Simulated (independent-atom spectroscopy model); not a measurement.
Calculated by the mixture rule from the Elam, Ravel and Sieber tables (narrow beam).

Task: What fraction of a narrow beam of 122.1 keV photons passes 0.081 mm of PaPt₅ (density 19.193 g/cm³)?

Result: The formula mass is 1206 g/mol (xraylib weights).

```
element  atoms  mass fraction  μ/ρ (cm²/g)  product
     Pa      1         0.1915        4.259   0.8156
     Pt      5         0.8085        3.072    2.484
```

The sum is μ/ρ = 3.299 cm²/g, so μ = 63.33 cm⁻¹ and the transmission is exp(−μt) = 0.599.
